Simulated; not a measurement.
## Is this NbSi stable against decomposition?

Level of theory: DFT PBE, scalar-relativistic, plane waves, PAW. All cells share a 420 eV cutoff and Γ-centred k meshes spaced at most about 0.3 Å⁻¹ (about 0.25 or finer for metals, 2π included). No spin polarisation.

Energies over the elements count from the elements' standard structures at the same level, with no fitted energy shifts.

Temperature and zero-point effects are left out.

The competitors are the elements and 4 reference phases of this chemical system (from databases or known types: Nb3Si, Nb3Si2, Nb5Si3, NbSi2), relaxed at the same level; other known phases may be missing.

The candidate was reached from: YP type (Fm-3m).

```yaml
crystal:
  lattice:
    - [0.00000, 2.57383, 2.57383]
    - [2.57383, 0.00000, 2.57383]
    - [2.57383, 2.57383, 0.00000]
  atoms:
    - { symbol: Nb, position: [0.00000, 0.00000, 0.00000] }
    - { symbol: Si, position: [0.50000, 0.50000, 0.50000] }
```

Question: Where does it stand against these competitors?

Answer: Not stable. Its formation energy is -0.226 eV/atom. The lowest competing mixture at this composition is this:

```json
{"phase": "NbSi2", "space group": "P6_422 (No. 181)", "source": "COD", "share of atoms": "0.4286", "ΔE_f (eV/atom)": "-0.558"}
{"phase": "Nb5Si3", "space group": "I4/mcm (No. 140)", "source": "COD", "share of atoms": "0.5714", "ΔE_f (eV/atom)": "-0.688"}
```

The mixture lies at -0.632 eV/atom, and the candidate lies 0.41 eV/atom above it. The candidate matches no cell in the subsets of the Crystallography Open Database and the Materials Project at hand. A phase this far over the hull is unlikely to be made. It has the rock salt type.
